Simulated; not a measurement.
**La3MgTi4O12: do the settings matter for the field gradients?**

This input was run with an electronic-structure code:

```yaml
crystal:
  lattice:
    - [7.9319497707, 0.0, 0.0]
    - [0.0, 3.9064772327, 3.8942870338]
    - [0.0, -3.9064772327, 3.8942870338]
  atoms:
    - { symbol: La, position: [0.5, 0.77049415, 0.77049415] }
    - { symbol: La, position: [0.0, 0.73807996, 0.73807996] }
    - { symbol: La, position: [0.5, 0.26276548, 0.26276548] }
    - { symbol: Mg, position: [0.0, 0.23119734, 0.23119734] }
    - { symbol: Ti, position: [0.24337601, 0.25039707, 0.74862586] }
    - { symbol: Ti, position: [0.75662399, 0.25039707, 0.74862586] }
    - { symbol: Ti, position: [0.24337601, 0.74862586, 0.25039707] }
    - { symbol: Ti, position: [0.75662399, 0.74862586, 0.25039707] }
    - { symbol: O, position: [0.3003031, 0.03526713, 0.03526713] }
    - { symbol: O, position: [0.6996969, 0.03526713, 0.03526713] }
    - { symbol: O, position: [0.25195307, 0.55134395, 0.94633652] }
    - { symbol: O, position: [0.74804693, 0.55134395, 0.94633652] }
    - { symbol: O, position: [0.0, 0.22080977, 0.84094813] }
    - { symbol: O, position: [0.5, 0.2930938, 0.70187164] }
    - { symbol: O, position: [0.25195307, 0.94633652, 0.55134395] }
    - { symbol: O, position: [0.74804693, 0.94633652, 0.55134395] }
    - { symbol: O, position: [0.18762973, 0.43523631, 0.43523631] }
    - { symbol: O, position: [0.81237027, 0.43523631, 0.43523631] }
    - { symbol: O, position: [0.5, 0.70187164, 0.2930938] }
    - { symbol: O, position: [0.0, 0.84094813, 0.22080977] }
  symmetry: { detect: false }
kpoints:
  mp_grid: { grid: [4, 6, 6], shift: [0.5, 0.5, 0.5] }
scf:
  occupations: { method: fermi_dirac, width: 0.05 }
hamiltonian:
  xc: pbe
  pseudopotentials: { kind: paw }
output:
  forces: true
  stress: true
  populations: true
  efg:
    quadrupole_moments_barn: { La: 0.206, Mg: 0.1994, Ti: 0.247, O: -0.02558 }
    contact_densities: true
```

It converged. Of its output the block on the nuclei alone is shown, without the SCF iterations, energies, forces and stress (one atom of each set):

```
--- PAW observables at the nuclei: V_zz in 10²¹ V/m², potentials from the cell's mean, atoms counted from 1 ---
  atom   1  La V_zz =   -13.108036   η = 0.2299   by run symmetry: not_imposed   C_q = -65.2919 MHz
            electrostatic potential = -9877.224311 V   contact ρ = 2247063.831405 e/Å³
  atom   2  La V_zz =   -11.554079   η = 0.6432   by run symmetry: not_imposed   C_q = -57.5515 MHz
            electrostatic potential = -9877.056649 V   contact ρ = 2247058.261814 e/Å³
  atom   3  La V_zz =   -22.188431   η = 0.7100   by run symmetry: not_imposed   C_q = -110.5219 MHz
            electrostatic potential = -9877.207114 V   contact ρ = 2247062.593106 e/Å³
  atom   4  Mg V_zz =    -1.972960   η = 0.1410   by run symmetry: not_imposed   C_q = -9.5126 MHz
            electrostatic potential = -1106.913660 V   contact ρ = 7795.935063 e/Å³
  atom   5  Ti V_zz =    -2.517461   η = 0.5531   by run symmetry: not_imposed   C_q = -15.0354 MHz
            electrostatic potential = -2531.186874 V   contact ρ = 56786.564657 e/Å³
  atom   9  O  V_zz =    +1.348324   η = 0.9220   by run symmetry: not_imposed   C_q = -0.8340 MHz
            electrostatic potential = -627.832880 V   contact ρ = 2157.263961 e/Å³
  atom  11  O  V_zz =    -1.371184   η = 0.6408   by run symmetry: not_imposed   C_q = +0.8481 MHz
            electrostatic potential = -627.701977 V   contact ρ = 2157.239724 e/Å³
  atom  13  O  V_zz =    +0.718758   η = 0.7429   by run symmetry: not_imposed   C_q = -0.4446 MHz
            electrostatic potential = -627.632979 V   contact ρ = 2156.960133 e/Å³
  atom  14  O  V_zz =    +0.974851   η = 0.7941   by run symmetry: not_imposed   C_q = -0.6030 MHz
            electrostatic potential = -627.619592 V   contact ρ = 2157.213383 e/Å³
  atom  17  O  V_zz =    -0.375638   η = 0.7720   by run symmetry: not_imposed   C_q = +0.2323 MHz
            electrostatic potential = -627.675941 V   contact ρ = 2157.039510 e/Å³
```

(1) Can these gradients be trusted, and how do they compare with a run on standard settings?

Results:

(1) As results of these settings, within the limits told below. Against the standard input the change is `crystal.symmetry`: not typed → {detect: false}; `kpoints.mp_grid.shift`: not typed → [0.5, 0.5, 0.5]. A site carries the number of its first atom; V_zz in 10²¹ V/m².

| site | atom | V_zz standard | η standard | V_zz here | η here |
| --- | --- | --- | --- | --- | --- |
| La1 | 1 | -13.12 | 0.23 | -13.11 | 0.23 |
| La2 | 2 | -11.56 | 0.64 | -11.55 | 0.64 |
| La3 | 3 | -22.2 | 0.71 | -22.2 | 0.71 |
| Mg | 4 | -1.98 | 0.14 | -1.97 | 0.14 |
| Ti | 5 | -2.41 | 0.47 | -2.52 | 0.55 |
| O9 | 9 | 1.33 | 0.95 | 1.35 | 0.92 |
| O11 | 11 | -1.37 | 0.64 | -1.37 | 0.64 |
| O13 | 13 | 0.78 | 0.69 | 0.72 | 0.74 |
| O14 | 14 | 0.96 | 0.81 | 0.97 | 0.79 |
| O17 | 17 | -0.36 | 0.85 | -0.38 | 0.77 |

The largest change of V_zz is on Ti, from -2.41 to -2.52. In per cent, |V_zz| changes by 0 on La, +4 on Ti (all sites that start above 2). SCF iterations: 9 and 9.

On the reference run: With no gap above 0.1 eV, as in a metal, the gradients can converge slowly in k. Without spin–orbit coupling (the program notes it for La) the gradients can shift by some per cent, and by up to a factor of two, as the program warns. Semilocal functionals can leave a metal where correlation in the d or f shell opens a gap in the real compound, and that would change the values at and beside Ti.

Run times: of two timed runs behind this (inputs of 20 atoms), the shorter needed 89 s of wall time and the longer 2.9 min, on 2 threads of Arm Neoverse V2. Launch command: `dft run input.yaml --threads 2 --pin off --max-ram 5120MiB --backend cpu --events-out ev --progress --plain --runs-dir out`. The hosts were shared, so the times are rough. The program was a development build.
